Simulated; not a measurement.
Hf2SiB2:
```cif
data_B2Hf2Si
_chemical_formula_sum 'Hf2 Si1 B2'
_space_group_name_H-M_alt 'P 1'
_space_group_IT_number 1
_cell_length_a 3.12884
_cell_length_b 3.12884
_cell_length_c 7.62725
_cell_angle_alpha 90.000
_cell_angle_beta 90.000
_cell_angle_gamma 120.000
loop_
_space_group_symop_operation_xyz
  'x, y, z'
loop_
_atom_site_label
_atom_site_type_symbol
_atom_site_fract_x
_atom_site_fract_y
_atom_site_fract_z
_atom_site_occupancy
Hf1 Hf 0.33333 0.66667 0.72096 1
Hf2 Hf 0.33333 0.66667 0.27904 1
Si1 Si 0.00000 0.00000 0.00000 1
B1 B 0.00000 0.00000 0.50000 1
B2 B 0.66667 0.33333 0.50000 1
```

Relaxed with PBEsol.

**Question.** Decompose the optical modes at the zone centre into irreducible representations, and say which are infrared and Raman allowed.

**Answer.** Point group -6m2: Γ_opt = A1' + 3A2'' + 3E' + E''. Infrared: A2'', E'. Raman: A1', E', E''.

**Question.** Assign frequencies (DFPT, PBEsol in a plane-wave PAW code).

**Answer.** E'' 133, A1' 174, E' 175, A2'' 372, E' 452, A2'' 505, A2'' 580, E' 829 cm⁻¹.

Space group P-6m2. The start of the workflow was typed in or built on a structure type; neither database checked (COD, Materials Project) lists it. Whether it is the stable phase at ambient conditions was not checked. Symmetry was held in the PBEsol relaxation; its stability against distortions is not shown here. No spin polarisation was allowed. As this level gives no gap, phonon frequencies hold no LO–TO term and depend on the k-mesh and smearing (Fermi–Dirac, 0.1 eV here). Scalar-relativistic: spin–orbit coupling is off unless named, which matters more the heavier the elements.

Potentials: the earlier of the program's two PAW sets. The files were generated under PBE; for other functionals the program regenerates the frozen cores, and for LDA and PBEsol the local potential too.
